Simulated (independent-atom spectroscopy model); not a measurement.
BHPb₂O₄: electron backscattering and penetration

Material: BHPb₂O₄, density 6.187 g/cm³ (from a DFT-relaxed cell). Monte Carlo simulation with 6000 electron tracks, free-atom Dirac elastic cross sections and the Joy-Luo stopping power; no straggling, secondaries or channelling.

Beam tilt 70° from the normal.

| beam (keV) | backscatter coefficient | mean exit energy / beam energy | depth holding 99 % of tracks (nm) | median deposition depth (nm) | radius holding 90 % of exits (nm) |
| --- | --- | --- | --- | --- | --- |
| 5 | 0.62 | 0.80 | 170 | 36 | 100 |
| 15 | 0.65 | 0.84 | 890 | 220 | 480 |
| 30 | 0.68 | 0.85 | 2700 | 670 | 1400 |

Run: 0.91 s of CPU time on 1 thread of Intel(R) Xeon(R) Processor @ 2.60GHz (shared host), peak memory 0.87 GiB.
